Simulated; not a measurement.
Unnamed-code input:

Unnamed-code input:
```yaml
crystal:
  lattice:
    - [0.0, 3.2840056366, 3.2840056366]
    - [3.2840056366, 0.0, 3.2840056366]
    - [3.2840056366, 3.2840056366, 0.0]
  atoms:
    - { symbol: Na, position: [0.25, 0.25, 0.25] }
    - { symbol: Na, position: [0.75, 0.75, 0.75] }
    - { symbol: S, position: [0.0, 0.0, 0.0] }
kpoints:
  mp_grid: { grid: [7, 7, 7] }
basis: { xc_grid: 2 }
hamiltonian:
  xc: pbe
  pseudopotentials: { kind: paw }
scf:
  occupations: { method: gaussian, width: 0.01 }
relax:
  f_tol: 0.01
  max_steps: 60
  cell: { stress_tol: 0.008 }
output: { eigenvalues: true }
```

Output (shortened):

```
Relaxation: its limit of steps is 60 (relax.max_steps)
Pseudopotentials: kind: paw
Pseudopotential: Na, paw, valence charge 9
Pseudopotential: S, paw, valence charge 6
Functional definition: PBE
Crystal: 3 atoms, lattice volume = 70.834 Å³
Basis set: ecut = 420 eV, 1411 PW (Γ), exchange–correlation on 64×64×64 points (8 copies of the dense FFT grid, shifted against one another)
Bands: 16, of which v1, the nominal top of the filled ones, is band 12 counted from 1 (11 counted from 0)
Symmetry: 48 space group operations
Space group: Fm-3m (ITA 225), of the structure as read, at distance tolerance 4.1e-5 Å
k-points: 20 of 343
Initial wavefunctions: pseudopotential atomic-orbital guess
Eigensolver: davidson
Functional: x = pbe(κ = 0.804, μ = 0.2195149727645171), c = pbe(β = 0.06672455060314922)
SCF iter   1: F=—  HF=-3878.143879 eV  |F-HF|=—  |Δ(HF+E_count)|=         —  Δρ=3.34e-4  dr2=1.11e-4  ethr=1.77e-3  ⟨swp⟩=5.9  Hψ=1528  notcnv=0
all-band conjugate gradients solve this SCF's bands
preconditioner: auto → none
SCF iter   2: F=—  HF=-3878.143168 eV  |F-HF|=—  |Δ(HF+E_count)|=   7.12e-4  Δρ=5.62e-4  dr2=5.20e-4  ethr=4.65e-7  ⟨swp⟩=3.0  Hψ=850  notcnv=0
SCF iter   3: F=—  HF=-3878.143043 eV  |F-HF|=—  |Δ(HF+E_count)|=   1.24e-4  Δρ=2.01e-4  dr2=6.38e-5  ethr=4.65e-7  ⟨swp⟩=2.0  Hψ=400  notcnv=0
SCF iter   4: F=—  HF=-3878.142954 eV  |F-HF|=—  |Δ(HF+E_count)|=   8.90e-5  Δρ=3.81e-5  dr2=1.43e-6  ethr=2.66e-7  ⟨swp⟩=2.0  Hψ=412  notcnv=0
SCF iter   5: F=—  HF=-3878.142958 eV  |F-HF|=—  |Δ(HF+E_count)|=   3.93e-6  Δρ=7.62e-5  dr2=8.51e-6  ethr=5.97e-9  ⟨swp⟩=3.0  Hψ=436  notcnv=0
SCF iter   6: F=—  HF=-3878.142956 eV  |F-HF|=—  |Δ(HF+E_count)|=   2.45e-6  Δρ=2.23e-5  dr2=6.94e-7  ethr=5.97e-9  ⟨swp⟩=2.0  Hψ=400  notcnv=0
SCF iter   7: F=-3878.142956 eV  HF=-3878.142956 eV  |F-HF|=6.25e-8  |Δ(HF+E_count)|=   1.94e-7  Δρ=7.45e-6  dr2=8.00e-8  ethr=4.17e-10  ⟨swp⟩=3.0  Hψ=1049  notcnv=0
SCF 1 converged in 7 iterations: F = -3878.142956 eV  dr2 = 8.00e-8
relax step   1: F+E_penalty+E_count = -3878.14295555 eV  Δ(F+E_penalty+E_count) = +0.000e0 eV  max|allowed force component| = 5.975e-18 eV/Å  Δτ_max = 0.0000 Å  P = +0.001 GPa  Ω = 70.834 Å³  (7 SCF iters, dr2 threshold 1.00e-7 eV, accepted)
Crystal: 3 atoms, lattice volume = 70.834 Å³
Initial density: handed on by an earlier stage of this run
Initial wavefunctions: pseudopotential atomic-orbital guess (no wavefunctions were taken with the density)
iter 1 solved again at ethr=2.33e-6 eV; its pass at ethr=3.10e-3 eV (dr2=5.60e-4 eV) is discarded
SCF iter   1: F=—  HF=-3878.143039 eV  |F-HF|=—  |Δ(HF+E_count)|=         —  Δρ=9.09e-6  dr2=9.89e-8  ethr=2.33e-6  ⟨swp⟩=2.5  Hψ=2301  notcnv=0
preconditioner: auto → none
SCF iter   2: F=—  HF=-3878.142956 eV  |F-HF|=—  |Δ(HF+E_count)|=   8.31e-5  Δρ=3.19e-6  dr2=9.74e-9  ethr=4.12e-10  ⟨swp⟩=2.6  Hψ=577  notcnv=0
SCF iter   3: F=—  HF=-3878.142956 eV  |F-HF|=—  |Δ(HF+E_count)|=   1.15e-9  Δρ=1.13e-6  dr2=3.24e-10  ethr=4.06e-11  ⟨swp⟩=2.0  Hψ=400  notcnv=0
SCF iter   4: F=—  HF=-3878.142956 eV  |F-HF|=—  |Δ(HF+E_count)|=   1.14e-9  Δρ=3.86e-7  dr2=3.67e-11  ethr=1.35e-12  ⟨swp⟩=2.0  Hψ=520  notcnv=0
SCF iter   5: F=—  HF=-3878.142956 eV  |F-HF|=—  |Δ(HF+E_count)|=  1.70e-10  Δρ=7.58e-8  dr2=2.80e-12  ethr=1.53e-13 (applied; sched 1.00e-12)  ⟨swp⟩=2.0  Hψ=560  notcnv=0
SCF iter   6: F=-3878.142956 eV  HF=-3878.142956 eV  |F-HF|=1.36e-12  |Δ(HF+E_count)|=  1.36e-12  Δρ=3.95e-8  dr2=3.87e-13  ethr=1.00e-12  ⟨swp⟩=4.0  Hψ=960  notcnv=0
SCF 2 converged in 6 iterations: F = -3878.142956 eV  dr2 = 3.87e-13
relax step   2: F+E_penalty+E_count = -3878.14295559 eV  Δ(F+E_penalty+E_count) = -3.710e-8 eV  max|allowed force component| = 6.939e-18 eV/Å  Δτ_max = 0.0000 Å  P = +0.001 GPa  Ω = 70.834 Å³  stress off target by 1.11e-3 GPa  SCF on the basis re-selected at this cell (its energy is not comparable with the rows above)  (6 SCF iters)
basis re-selected at this cell: Δ(F+E_penalty+E_count) = -3.710e-8 eV, ΔP = +0.000 GPa vs the last step
the relaxation is at rest under the 48 symmetry operations that the run kept from its start: a minimum is not shown …
SCF converged after 6 iterations
Free energy (F): -3878.142956 eV
Harris-Foulkes:  -3878.142956 eV  (|F-HF|=1.36e-12)
Internal energy: -3878.142956 eV  (E = F + TS)
E sigma→0 (E₀):  -3878.142956 eV
Fermi energy:    3.182924 eV
--- Per-component energies (eV) ---
  E_band       = -444.981238
  E_kinetic    = 349.372723
  E_local      = -2830.155521  (includes V_loc(G=0)·N_el)
  E_nonlocal   = 258.658772
  E_hartree    = 1025.404862
  E_xc         = -176.368408
  E_vxc        = -189.290897  (∫ρ·V_xc dr)
  E_paw        = -1126.526685  (= ΣΔE_a)
  E_vpaw       = -84.375970  (= ΣTr[D̂ρ^β])
  E_aug_tail   = -0.000048  (compensation charges beyond the density's cutoff)
  E_ewald      = -1378.528650
  E_smearing   =  0.000000  (= −TS)
  E_closure    =  0.000000  (closes the sum)
  Σ components = -3878.142956   (vs F -3878.142956, Δ=0.00e0)
  [band-id]    e_kinetic+e_local+e_nonlocal+2·e_hartree+e_vxc+e_vpaw+e_augmentation_tail = -444.981217   (vs E_band -444.981238, Δ=2.07e-5)
--- Forces (eV/Å), atoms counted from 1 ---
  atom   1  Na     0.00000000     0.00000000     0.00000000
  atom   2  Na     0.00000000     0.00000000     0.00000000
  atom   3  S      0.00000000     0.00000000     0.00000000
  max |Σ_I F_I| component: 1.04e-17 eV/Å
--- Stress (GPa, compression-positive) ---
        0.001111       0.000000       0.000000
        0.000000       0.001111       0.000000
        0.000000       0.000000       0.001111
  P = ⅓ Tr σ = 0.0011 GPa (0.011 kbar)
  The stress holds the Pulay correction. Without it, at fixed plane waves, as pw.x and ABINIT print it: P = -0.0021 GPa
  The stress includes an estimate of the error left by incomplete SCF convergence (largest component  0.0000 GPa; it does not cover the PAW one-centre terms).
--- Band table (eV; the first three rows and the last of 20) ---
  k-point 0: bands = ["-48.3692", "-48.3581", "-20.3128", "-20.3128", "-20.3128", "-20.2614", "-20.2614", "-20.2614", "-8.1623", "1.9594", "1.9594", "1.9594", "4.4064", "9.6395", "9.6395", "9.6395"]
  k-point 1: bands = ["-48.3686", "-48.3586", "-20.3112", "-20.3104", "-20.3104", "-20.2652", "-20.2641", "-20.2641", "-8.1198", "1.5044", "1.9333", "1.9333", "4.9972", "9.3534", "9.7433", "9.7433"]
  k-point 2: bands = ["-48.3670", "-48.3601", "-20.3063", "-20.3037", "-20.3037", "-20.2750", "-20.2716", "-20.2716", "-8.0216", "0.8143", "1.8770", "1.8770", "5.9823", "8.8170", "9.4562", "9.4562"]
  k-point 19: bands = ["-48.3638", "-48.3633", "-20.3321", "-20.3246", "-20.2972", "-20.2810", "-20.2555", "-20.2510", "-7.8592", "0.8842", "0.9615", "1.5047", "6.7722", "8.5061", "9.3613", "9.6871"]
  band table: 16 of 16 bands, residual norms ≤ 1.0e-3 eV
--- Relaxed structure (1 steps of the walk, 1 accepted, 1 SCFs on fresh bases) ---
  F+E_penalty+E_count = -3878.14295559 eV   max|allowed force component| = 6.939e-18 eV/Å   (the final SCF, on the basis selected at the relaxed cell)
to start a new deck from the relaxed geometry:
  cell:  # Å, volume = 70.8340 Å³
    - [0.0, 3.2840056366, 3.2840056366]
    - [3.2840056366, 0.0, 3.2840056366]
    - [3.2840056366, 3.2840056366, 0.0]
  atoms:
    - { symbol: Na, position: [0.25, 0.25, 0.25] }
    - { symbol: Na, position: [0.7500000000000001, 0.7500000000000001, 0.7500000000000001] }
    - { symbol: S, position: [0.0, 0.0, 0.0] }
```

Cost: roughly 2.9 core-seconds on shared cores.

The PBE relaxation kept the symmetry of its start.

Potentials: the later of the program's two PAW sets.

The unnamed code is a plane-wave DFT program.
